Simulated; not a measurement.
Mo2TiC2O2:
```
CELL_PARAMETERS angstrom
      2.94127     0.00000     0.00000
     -1.47064     2.54722     0.00000
      0.00000     0.00000    41.00000
ATOMIC_POSITIONS crystal
  O  0.66667 0.33333 0.40754
  Mo 0.33333 0.66667 0.43675
  C  0.66667 0.33333 0.46836
  Ti 0.00000 0.00000 0.50000
  C  0.33333 0.66667 0.53164
  Mo 0.66667 0.33333 0.56325
  O  0.33333 0.66667 0.59246
```
Free-standing layer in the xy plane with vacuum along z and no interaction between images.

Relaxed with PBE.

### Question
Tabulate the total density of states from plane-wave PAW PBE.

### Answer
States/eV per cell of 7 atoms, means over 0.25 eV bins, energy of the bin centre from the Fermi level.

| E (eV) | total |
|---|---|
| -7.85 | 0.00 |
| -7.60 | 0.00 |
| -7.35 | 0.03 |
| -7.10 | 0.61 |
| -6.85 | 1.97 |
| -6.60 | 3.71 |
| -6.35 | 2.25 |
| -6.10 | 5.51 |
| -5.85 | 4.36 |
| -5.60 | 4.29 |
| -5.35 | 5.37 |
| -5.10 | 7.15 |
| -4.85 | 8.01 |
| -4.60 | 5.10 |
| -4.35 | 7.08 |
| -4.10 | 5.44 |
| -3.85 | 3.09 |
| -3.60 | 5.97 |
| -3.35 | 6.05 |
| -3.10 | 4.24 |
| -2.85 | 5.09 |
| -2.60 | 2.77 |
| -2.35 | 2.32 |
| -2.10 | 2.42 |
| -1.85 | 2.45 |
| -1.60 | 1.91 |
| -1.35 | 4.14 |
| -1.10 | 4.59 |
| -0.85 | 3.53 |
| -0.60 | 1.51 |
| -0.35 | 0.87 |
| -0.10 | 0.19 |
| 0.15 | 0.59 |
| 0.40 | 0.50 |
| 0.65 | 4.28 |
| 0.90 | 4.16 |
| 1.15 | 3.24 |
| 1.40 | 2.61 |
| 1.65 | 3.38 |
| 1.90 | 3.43 |
| 2.15 | 4.32 |
| 2.40 | 5.78 |
| 2.65 | 9.78 |
| 2.90 | 6.73 |
| 3.15 | 8.01 |
| 3.40 | 5.46 |
| 3.65 | 4.94 |
| 3.90 | 2.82 |
| 4.15 | 4.81 |
| 4.40 | 6.01 |
| 4.65 | 2.15 |

Space group P-3m1 (ordered double-metal MXene-type). The layer was typed in or built on a layer type; whether it exists free-standing was not checked. The PBE relaxation kept the symmetry of its start; whether a distortion lowers the energy is not shown. No spin polarisation was allowed. No Hubbard U is applied. Without spin polarisation and U, an open-shell compound can come out a false metal. Spin–orbit coupling is left out wherever it is not named.

Potentials: the later of the program's two PAW sets.
